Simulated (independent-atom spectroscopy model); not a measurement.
**Ba₂TiS₄: electron backscattering and penetration**

Material: Ba₂TiS₄, density 3.798 g/cm³ (from a DFT-relaxed cell). Monte Carlo simulation with 6000 electron tracks, free-atom Dirac elastic cross sections and the Joy-Luo stopping power; no straggling, secondaries or channelling.

Beam tilt 30° from the normal.

```
beam (keV)  backscatter coefficient  mean exit energy / beam energy  depth holding 99 % of tracks (nm)  median deposition depth (nm)  radius holding 90 % of exits (nm)
         5                     0.37                            0.70                                260                            76                                150
        20                     0.39                            0.73                               2400                           710                               1400
        50                     0.41                            0.73                              11000                          3200                               6300
```

Run: 3.0 s of CPU time on 1 thread of Intel(R) Xeon(R) Processor @ 2.60GHz (shared host), peak memory 0.87 GiB.
